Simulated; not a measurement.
AlN:
```
AlN
1.0
    0.00000     2.03529     2.03529
    2.03529     0.00000     2.03529
    2.03529     2.03529     0.00000
N Al
1 1
Direct
  0.00000   0.00000   0.00000
  0.50000   0.50000   0.50000
```

This is the PBE-relaxed structure.

### Question
All from DFT-PBE with PAW potentials, unless another level is named. Predict the static dielectric constant ε0 (ions relaxed, cell fixed).

### Answer
19.8.

### Question
And the Born charges (a third of the trace)?

### Answer
N -2.99, Al +2.99 e.

### Question
What about the Bader charges?

### Answer
N -2.49, Al +2.49 e.

Space group Fm-3m (rock salt). This is a known high-pressure phase of the composition, computed here at zero pressure and temperature. The PBE relaxation kept the symmetry of its start; phonons on a q-mesh show no instability.

Potentials: the later of the program's two PAW sets.
